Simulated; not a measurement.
# Fe₂Pt and its competing phases

Level of theory: DFT PBE, scalar-relativistic, plane waves, PAW. Settings: cutoff 420 eV, Γ-centred meshes spaced at most about 0.3 Å⁻¹, and about 0.25 Å⁻¹ or finer for metals (2π included), Gaussian smearing. Spin is collinear.

Formation energies are uncorrected and refer to the elements' standard structures at the same level.

Temperature and zero-point effects are left out. Spin–orbit coupling, which can matter for Pt, is left out. Another magnetic order may lie lower.

The competitors are the elements and 4 reference phases of this chemical system (from databases or known types: Fe2Pt, Fe3Pt, FePt, FePt3), relaxed at the same level; other known phases may be missing.

The candidate was reached from: Fe and Pt ordered on bcc sites.

```
Fe Pt
1.0
     4.18529    0.00000    0.00000
    -2.09264    3.62456    0.00000
     0.00000    0.00000    2.64753
Fe Pt
2 1
Direct
  0.33333 0.66667 0.88567
  0.66667 0.33333 0.11433
  0.00000 0.00000 0.50000
```

The lowest competing mixture at this composition:

```csv
phase,space group,source,share of atoms,ΔE_f (eV/atom)
Fe,-,element,0.3333,-0.0018
FePt,P4/mmm (No. 123),COD,0.6667,-0.229
```

The lowest database cell of Fe (-0.0018) lies slightly below the reference, hence the non-zero entry.

Q: What are the hull's energy here, the candidate's formation energy and its margin?

A: The hull lies at -0.153 eV/atom, the weighted sum of the last column. The candidate has -0.064 eV/atom, which is 89 meV/atom above it. The candidate matches no cell in the subsets of the Crystallography Open Database and the Materials Project at hand. It is metastable at best. Checks: no imaginary mode at Γ (other wave vectors untested). It carries parallel moments up to 2.8 μB.
